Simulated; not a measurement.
RbH:
```yaml
crystal:
  lattice:
    - [0.00000, 3.02508, 3.02508]
    - [3.02508, 0.00000, 3.02508]
    - [3.02508, 3.02508, 0.00000]
  atoms:
    - { symbol: Rb, position: [0.00000, 0.00000, 0.00000] }
    - { symbol: H, position: [0.50000, 0.50000, 0.50000] }
```

Relaxed with PBE. Special points in fractions of this cell's reciprocal vectors: Γ (0.000, 0.000, 0.000); X (0.500, 0.000, 0.500); U (0.625, 0.250, 0.625); K (0.375, 0.375, 0.750); L (0.500, 0.500, 0.500); W (0.500, 0.250, 0.750).

**Question.** List the band energies nearest the valence-band maximum at these points for PBE in a plane-wave PAW code.

**Answer.** In eV from the valence-band maximum; about four levels below and three above (degenerate sets whole), none deeper than 8.9 eV; points with the same levels are listed once.

```json
[
 {"k": "Γ", "below": "-1.82", "above": "6.69 6.85 6.85 6.85"},
 {"k": "X", "below": "-0.71", "above": "4.59 5.42 8.94 8.94"},
 {"k": "U", "below": "-0.42", "above": "4.43 5.18 7.51"},
 {"k": "L", "below": "0.00", "above": "2.92 6.26 6.26"},
 {"k": "W", "below": "-0.38", "above": "4.94 4.94 6.19"}
]
```

Space group Fm-3m (rock salt). The workflow started from an entry of the Crystallography Open Database (COD, 298 K). Whether it is the stable phase at ambient conditions was not checked. The cell was relaxed with PBE under the symmetry of its start; its stability against distortions is not shown here. Spin–orbit coupling is left out wherever it is not named.

Potentials: the later of the program's two PAW sets.
